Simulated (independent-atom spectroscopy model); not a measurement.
X-ray reflectivity of HfO₂ / AlN / ZrN / Si

Simulated: specular X-ray reflectivity by Parratt recursion with Névot-Croce roughness and Henke factors; no beam divergence or background; θ is the grazing angle of incidence, not 2θ. Photon energy 6930.3 eV; layers from the top.

```tsv
layer	density (g/cm³)	thickness (nm)	roughness of its top (nm)
HfO₂	9.15	38.7	0.14
AlN	3.02	10.9	0.43
ZrN	6.62	2.19	0.52
Si	2.33	substrate	0.4
```

```tsv
θ (°)	log₁₀ R
0.07	-0.01
0.09	-0.01
0.11	-0.02
0.13	-0.02
0.15	-0.02
0.17	-0.03
0.19	-0.03
0.21	-0.04
0.23	-0.04
0.25	-0.05
0.27	-0.05
0.29	-0.06
0.31	-0.07
0.33	-0.07
0.35	-0.09
0.37	-0.10
0.39	-0.12
0.41	-0.15
0.43	-0.20
0.45	-0.31
0.47	-0.55
0.49	-0.63
0.51	-0.93
0.53	-1.07
0.55	-0.98
0.57	-1.19
0.59	-1.42
0.61	-1.44
0.63	-1.51
0.65	-1.49
0.67	-1.47
0.69	-1.71
0.71	-2.24
0.73	-1.83
0.75	-1.53
0.77	-1.62
0.79	-2.20
0.81	-2.76
0.83	-1.88
0.85	-1.71
0.87	-1.92
0.89	-2.63
0.91	-2.70
0.93	-2.16
0.95	-2.12
0.97	-2.38
0.99	-2.63
1.01	-2.46
1.03	-2.44
1.05	-2.76
```

The reflectivity stays below one half from 0.45° on. Away from its ends the grid shows 6 minima deeper than 0.02 in log₁₀ R, and log₁₀ R is -2.8 at 1.05°.
